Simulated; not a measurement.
Fe3Ge:
```xyz
4
Lattice="0.0000 2.8748 2.8748 2.8748 0.0000 2.8748 2.8748 2.8748 0.0000" Properties=species:S:1:pos:R:3 pbc="T T T"
Fe     2.8748     2.8748     2.8748
Fe     1.4374     1.4374     1.4374
Fe     4.3122     4.3122     4.3122
Ge     0.0000     0.0000     0.0000
```
The run started spin-polarised and ended ferromagnetic.

Relaxed with r²SCAN. Special points in fractions of this cell's reciprocal vectors: Γ (0.000, 0.000, 0.000); X (0.500, 0.000, 0.500); U (0.625, 0.250, 0.625); K (0.375, 0.375, 0.750); L (0.500, 0.500, 0.500); W (0.500, 0.250, 0.750).

List the band energies nearest the Fermi level at these points for r²SCAN in a plane-wave PAW code.

In eV from the Fermi level; about four levels below and three above (degenerate sets whole), none deeper than 8.9 eV; points with the same levels are listed once.

```
k                            below                  above
---  -----------------------------  ---------------------
Γ ↑  -1.77 -1.77 -1.77 -1.71 -1.71    2.23 3.44 3.44 3.44
X ↑        -1.75 -1.34 -1.34 -1.15  2.77 4.42 11.81 11.81
U ↑        -1.36 -1.33 -1.01 -0.56         3.34 6.68 9.14
L ↑  -2.18 -2.18 -1.74 -1.74 -1.30         2.79 2.79 2.99
W ↑  -1.75 -1.75 -1.17 -1.17 -1.10    5.65 6.33 7.48 7.48
Γ ↓  -2.41 -2.41 -1.51 -1.51 -1.51         1.12 1.12 1.12
X ↓  -1.36 -1.36 -0.93 -0.16 -0.16         0.99 1.00 1.46
U ↓        -1.17 -0.65 -0.50 -0.29         0.41 1.36 1.66
L ↓  -1.63 -1.63 -1.30 -1.30 -0.47    0.06 0.06 1.57 1.57
W ↓        -1.24 -0.55 -0.43 -0.43         0.52 1.33 1.33
```

Space group Fm-3m. The first step of the workflow began from a Materials Project structure, measured or hypothetical; the Crystallography Open Database copy checked does not list it. COD files the formula under space group No. 194, so this cell is another polymorph or a model. Its standing as an ambient phase is unchecked. The cell was relaxed with r²SCAN under the symmetry of its start; its stability against distortions is not shown here. Spin order of the final state: ferromagnetic, the only order run, not a proven ground state. Other orbital occupations within this spin state were not tried. For itinerant 3d metals, meta-GGAs of the SCAN family and hybrids are commonly reported to give too large moments. Spin–orbit coupling is left out wherever it is not named.

Potentials: the later of the program's two PAW sets.
